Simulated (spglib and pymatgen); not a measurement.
```yaml
crystal:
  lattice:
    - [4.63170, 0.00000, 0.00000]
    - [-2.31585, 4.01117, 0.00000]
    - [0.00000, 0.00000, 29.21885]
  atoms:
    - { symbol: Pb, position: [0.33333, 0.66667, 0.74981] }
    - { symbol: Pb, position: [0.66667, 0.33333, 0.24981] }
    - { symbol: Pb, position: [0.33333, 0.66667, 0.00022] }
    - { symbol: Pb, position: [0.66667, 0.33333, 0.50022] }
    - { symbol: I, position: [0.33333, 0.66667, 0.18618] }
    - { symbol: I, position: [0.66667, 0.33333, 0.68618] }
    - { symbol: I, position: [0.00000, 0.00000, 0.81346] }
    - { symbol: I, position: [0.00000, 0.00000, 0.31346] }
    - { symbol: I, position: [0.00000, 0.00000, 0.06389] }
    - { symbol: I, position: [0.00000, 0.00000, 0.56389] }
    - { symbol: I, position: [0.66667, 0.33333, 0.93644] }
    - { symbol: I, position: [0.33333, 0.66667, 0.43644] }
```

### Question
Give the reciprocal lattice vectors (with 2π) and the volume of the Brillouin zone.

### Answer
rows in 1/Å:
```
1.3566  0.7832  0.0000
0.0000  1.5664  0.0000
0.0000  0.0000  0.2150
```

Zone volume 0.4569 Å⁻³.

### Question
Reduce the Γ-centred 11×11×2 Monkhorst–Pack mesh by symmetry and time reversal: how many points are left?

### Answer
32 of 242.

### Question
Which high-symmetry points and path would a band plot use?

### Answer
This is not unique; one that fits is the path of Hinuma et al. (seekpath, lattice type hP2): Γ–M, M–K, K–Γ, Γ–A, A–L, L–H, H–A, L–M, H–K.

```tsv
point	k1	k2	k3
Γ	0.0000	0.0000	0.0000
M	0.5000	0.0000	0.0000
K	0.3333	0.3333	0.0000
A	0.0000	0.0000	0.5000
L	0.5000	0.0000	0.5000
H	0.3333	0.3333	0.5000
```

The structure is the DFT-relaxed one (GGA, GGA+U or r2SCAN) of Materials Project entry mp-567542. (spglib and pymatgen; tolerance 0.01 Å.)
